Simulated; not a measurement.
# AcN (CrB-type structure)

Method: PBE, scalar-relativistic; no spin polarisation; PAW, 600 eV, 10×10×10 k-mesh, Gaussian smearing of 0.05 eV; PAW files: the program's generated set soft_2.

```xyz
4
Lattice="1.8830 -6.5379 0.0000 1.8830 6.5379 0.0000 0.0000 0.0000 3.8169" Properties=species:S:1:pos:R:3 pbc="T T T"
Ac    1.8830   -4.6303    0.9542
Ac    1.8830    4.6303    2.8627
N     1.8830   -2.2133    0.9542
N     1.8830    2.2133    2.8627
```

The start was a prototype's sites filled with these elements, not a measured cell.

The run above is the reference. The same cell was run again with other input settings; several of them aren't fit for production, so the rows show the settings' effect and aren't properties of the material.

```tsv
keys changed	outcome	ΔE (meV/atom)	P (GPa)	gap on the mesh (eV)	cell moment (μB)	largest force component (eV/Å)	SCF iterations	rough core-seconds	new warnings
none (reference)	converged	0.0	0.0	0.30	–	0.006	–	–	–
basis.ecutwfc: 600 → "300 eV"	converged	1939.6	0.0	0.26	–	0.085	8	9	cutoff below recommended
scf.lower_state_search: "off"; kpoints.mp_grid.grid: [10, 10, 10] → [7, 7, 7]	converged	0.1	0.0	0.35	–	0.005	9	10	–
scf.n_extra_bands: 4; scf.mixing.preconditioner: "none"; hamiltonian.hubbard: {"sites": [{"species": "Ac", "l": "f", "u_eff": 3.0}], "double_counting": "amf"}	converged	–	0.0	0.30	–	0.007	9	40	–
basis.ecutwfc: 600 → "44.1 Ry"; hamiltonian.pseudopotentials: {"kind": "paw", "source": "jth"}	refused	–	–	–	–	–	0	0.1	–
scf.mixing.algorithm: "anderson"; scf.mixing.beta: 0.05	converged	0.0	0.0	0.30	–	0.006	18	50	–
accuracy: "low"; basis.ecutrho_ratio: 5 → 6	converged	0.0	0.0	0.30	–	0.006	9	30	–
```

These changes also left energy (to 0.1 meV/atom), pressure, gap, moment and forces as in the reference: scf.initial_density.chi_scale: 0.1; basis.xc_grid: 4.

ΔE is the energy with the smearing extrapolated to zero. It is left out where the change alters the Hamiltonian or the spin treatment. The varied runs start from atomic densities (corrected by the program's trained start where that serves), with the default search for lower states unless a row changes it.

(1) What happens with these changes: basis.ecutwfc: 600 → "800 eV"; scf.occupations.width: 0.05 → null; scf.occupations.method: "gaussian" → "tetrahedron_uncorrected"?

(2) What happens with these changes: scf.initial_density.chi_scale: 0.3; scf.n_extra_bands: 4; hamiltonian.pseudopotentials: {"kind": "nc"}?

Answers:

(1) outcome converged, ΔE (meV/atom) -0.3, P (GPa) 0.0, gap on the mesh (eV) 0.30, largest force component (eV/Å) 0.006, SCF iterations 9, rough core-seconds 50, new warnings band table not solved further.

(2) outcome converged, P (GPa) 1.0, gap on the mesh (eV) 0.21, largest force component (eV/Å) 0.086, SCF iterations 10, rough core-seconds 28, new warnings cutoff below recommended.

Other pseudopotential files need their own cutoff; where it is too low, pressure and moments show the cutoff and not the files.

Of the reference: These numbers lack spin–orbit coupling.
